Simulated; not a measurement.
HfGe₂:
Space group Cmcm (No. 63); a = 3.8336 Å, b = 14.9686 Å, c = 3.7939 Å, α = β = γ = 90.00°

```json
[
 {"atom": "Hf", "site": "4c", "symmetry": "m2m", "x": "0.0000", "y": "0.1048", "z": "0.2500"},
 {"atom": "Ge", "site": "4c", "symmetry": "m2m", "x": "0.0000", "y": "0.2503", "z": "0.7500"},
 {"atom": "Ge", "site": "4c", "symmetry": "m2m", "x": "0.0000", "y": "0.4388", "z": "0.2500"}
]
```
(The calculation used a cell of 6 atoms; values per cell refer to that cell.)

Relaxed with PBE (plane waves, PAW). Indices refer to the conventional cell of Cmcm, a = 3.834 Å, b = 14.969 Å, c = 3.794 Å, α = 90.00°, β = 90.00°, γ = 90.00°.

### Question
Simulate the powder diffraction pattern (Cu Kα, λ = 1.54184 Å; lines above 1 %) up to 2θ = 90°.

### Answer
Simulated powder pattern, Cu Kα, λ = 1.54184 Å (kinematic, ideal powder, no thermal factors, no anomalous dispersion; the 30 strongest lines at most, above 1 %, up to 2θ = 90°):

```json
[
 {"2θ (°)": "11.82", "d (Å)": "7.484", "I/Imax (%)": "2.1", "hkl": "(020)"},
 {"2θ (°)": "23.78", "d (Å)": "3.742", "I/Imax (%)": "5.0", "hkl": "(040)"},
 {"2θ (°)": "23.96", "d (Å)": "3.714", "I/Imax (%)": "8.2", "hkl": "(110)"},
 {"2θ (°)": "26.34", "d (Å)": "3.384", "I/Imax (%)": "19", "hkl": "(021)"},
 {"2θ (°)": "29.38", "d (Å)": "3.040", "I/Imax (%)": "10", "hkl": "(130)"},
 {"2θ (°)": "33.77", "d (Å)": "2.654", "I/Imax (%)": "5.6", "hkl": "(111)"},
 {"2θ (°)": "36.00", "d (Å)": "2.495", "I/Imax (%)": "19", "hkl": "(060)"},
 {"2θ (°)": "37.93", "d (Å)": "2.372", "I/Imax (%)": "100", "hkl": "(131)"},
 {"2θ (°)": "38.14", "d (Å)": "2.360", "I/Imax (%)": "12", "hkl": "(150)"},
 {"2θ (°)": "43.41", "d (Å)": "2.084", "I/Imax (%)": "12", "hkl": "(061)"},
 {"2θ (°)": "47.43", "d (Å)": "1.917", "I/Imax (%)": "15", "hkl": "(200)"},
 {"2θ (°)": "47.96", "d (Å)": "1.897", "I/Imax (%)": "15", "hkl": "(002)"},
 {"2θ (°)": "54.30", "d (Å)": "1.689", "I/Imax (%)": "2.1", "hkl": "(112)"},
 {"2θ (°)": "54.70", "d (Å)": "1.678", "I/Imax (%)": "4.7", "hkl": "(081)"},
 {"2θ (°)": "55.06", "d (Å)": "1.668", "I/Imax (%)": "5.5", "hkl": "(221)"},
 {"2θ (°)": "57.24", "d (Å)": "1.609", "I/Imax (%)": "3.3", "hkl": "(132)"},
 {"2θ (°)": "60.70", "d (Å)": "1.526", "I/Imax (%)": "7.7", "hkl": "(190)"},
 {"2θ (°)": "60.95", "d (Å)": "1.520", "I/Imax (%)": "8.2", "hkl": "(260)"},
 {"2θ (°)": "61.40", "d (Å)": "1.510", "I/Imax (%)": "8.0", "hkl": "(062)"},
 {"2θ (°)": "62.86", "d (Å)": "1.478", "I/Imax (%)": "5.8", "hkl": "(152)"},
 {"2θ (°)": "65.99", "d (Å)": "1.416", "I/Imax (%)": "5.3", "hkl": "(191)"},
 {"2θ (°)": "66.24", "d (Å)": "1.411", "I/Imax (%)": "7.1", "hkl": "(261)"},
 {"2θ (°)": "69.75", "d (Å)": "1.348", "I/Imax (%)": "9.6", "hkl": "(202)"},
 {"2θ (°)": "75.26", "d (Å)": "1.263", "I/Imax (%)": "3.7", "hkl": "(281)"},
 {"2θ (°)": "78.78", "d (Å)": "1.215", "I/Imax (%)": "3.2", "hkl": "(1 11 1)"},
 {"2θ (°)": "80.85", "d (Å)": "1.189", "I/Imax (%)": "6.8", "hkl": "(192)"},
 {"2θ (°)": "81.07", "d (Å)": "1.186", "I/Imax (%)": "7.2", "hkl": "(262)"},
 {"2θ (°)": "81.17", "d (Å)": "1.185", "I/Imax (%)": "3.8", "hkl": "(0 12 1)"},
 {"2θ (°)": "81.85", "d (Å)": "1.177", "I/Imax (%)": "11", "hkl": "(331)"},
 {"2θ (°)": "82.64", "d (Å)": "1.168", "I/Imax (%)": "11", "hkl": "(133)"}
]
```

The workflow started from an entry of the Crystallography Open Database (COD). Its standing as an ambient phase is unchecked. The cell was relaxed with PBE under the symmetry of its start; whether a distortion lowers the energy is not shown. The run is not spin-polarised. Spin–orbit coupling is left out wherever it is not named.

Potentials: the later of the program's two PAW sets.
